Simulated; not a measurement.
MgTe:
```cif
data_Mg2Te2
_chemical_formula_sum 'Mg2 Te2'
_space_group_name_H-M_alt 'P 1'
_space_group_IT_number 1
_cell_length_a 4.50899
_cell_length_b 4.50899
_cell_length_c 7.33768
_cell_angle_alpha 90.000
_cell_angle_beta 90.000
_cell_angle_gamma 120.000
loop_
_space_group_symop_operation_xyz
  'x, y, z'
loop_
_atom_site_label
_atom_site_type_symbol
_atom_site_fract_x
_atom_site_fract_y
_atom_site_fract_z
_atom_site_occupancy
Mg1 Mg 0.66667 0.33333 0.00082 1
Mg2 Mg 0.33333 0.66667 0.50082 1
Te1 Te 0.66667 0.33333 0.62438 1
Te2 Te 0.33333 0.66667 0.12438 1
```

Relaxed with LDA.

**Question.** Decompose the optical modes at the zone centre into irreducible representations, and say which are infrared and Raman allowed.

**Answer.** Point group 6mm: Γ_opt = A1 + 2B1 + E1 + 2E2. Infrared: A1, E1. Raman: A1, E1, E2.

**Question.** Assign frequencies (DFPT, DFT-LDA with PAW potentials; without the LO–TO term).

**Answer.** E2 37, B1 116, A1 240, E2 241, E1 246, B1 268 cm⁻¹.

Subscripts of B labels follow the axes of the standard setting.

Space group P6_3mc (wurtzite). The LDA relaxation kept the symmetry of its start; of distortions, only those at the zone centre were tested. Scalar-relativistic: spin–orbit coupling is off unless named, which matters more the heavier the elements.

Potentials: the later of the program's two PAW sets.
